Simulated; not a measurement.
LaAl2Si2:
```xyz
5
Lattice="4.2482 0.0000 0.0000 -2.1241 3.6791 0.0000 0.0000 0.0000 6.9936" Properties=species:S:1:pos:R:3 pbc="T T T"
La     0.0000     0.0000     0.0000
Al     0.0000     2.4527     4.4552
Al     2.1241     1.2264     2.5384
Si     0.0000     2.4527     1.9094
Si     2.1241     1.2264     5.0841
```

Relaxed with PBE. Special points in fractions of this cell's reciprocal vectors: Γ (0.000, 0.000, 0.000); M (0.500, 0.000, 0.000); K (0.333, 0.333, 0.000); A (0.000, 0.000, 0.500); L (0.500, 0.000, 0.500); H (0.333, 0.333, 0.500).

Question: List the band energies nearest the Fermi level at these points for PBE in a plane-wave PAW code.

Answer: In eV from the Fermi level; about four levels below and three above (degenerate sets whole), none deeper than 8.9 eV; points with the same levels are listed once.

| k | below | above |
|---|---|---|
| Γ | -0.65 -0.52 -0.52 -0.03 | 0.28 0.83 0.83 |
| M | -2.77 -2.77 -2.41 -2.10 -1.03 | 1.30 1.69 1.75 |
| K | -4.64 -2.30 -2.30 -2.08 | 1.26 1.47 1.47 |
| A | -1.70 -1.70 -1.50 -1.50 -0.41 | 0.56 0.56 0.58 |
| L | -1.26 -0.95 -0.87 -0.11 | 1.39 1.79 1.88 |
| H | -4.09 -3.16 -2.33 -2.33 | 0.59 0.59 1.53 |

Space group P-3m1. The first step of the workflow began from a Materials Project structure, measured or hypothetical; the Crystallography Open Database copy checked does not list it. Whether it is the stable phase at ambient conditions was not checked. Symmetry was held in the PBE relaxation; of distortions, only those at the zone centre were tested. Spin–orbit coupling is left out wherever it is not named.

Potentials: the later of the program's two PAW sets.
